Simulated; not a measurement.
Crystals of one structure type (wurtzite) and one family of elements, relaxed and computed with r²SCAN (plane waves, PAW).

| crystal | K_Hill (GPa) | G_Hill (GPa) |
|---|---|---|
| InP | 68.1 | 33.8 |
| BP | 170 | ? |
| GaN | 196 | 114 |
| AlN | 210 | 133 |
| BN | 391 | 405 |

### Question
Fit a straight line to ln G against ln K and predict the withheld value.

### Answer
Least squares on the 4 shown rows: ln G = 1.39 × ln K + (-2.445), with a scatter of 13.8 %. For BP this gives 109. The run itself gave 174, a miss of 37.4 % of that, well beyond the scatter: the line misses something about this case.

Not the usual ambient phase: InP, wurtzite; BP, wurtzite; BN, wurtzite. All cells were relaxed under the symmetry of their starts (and spin orders); stability against distortions was not tested throughout. Scalar-relativistic: spin–orbit coupling is off unless named, which matters more the heavier the elements.

Potentials: the earlier of the program's two PAW sets. The files were generated under PBE; for other functionals the program regenerates the frozen cores, and for LDA and PBEsol the local potential too.
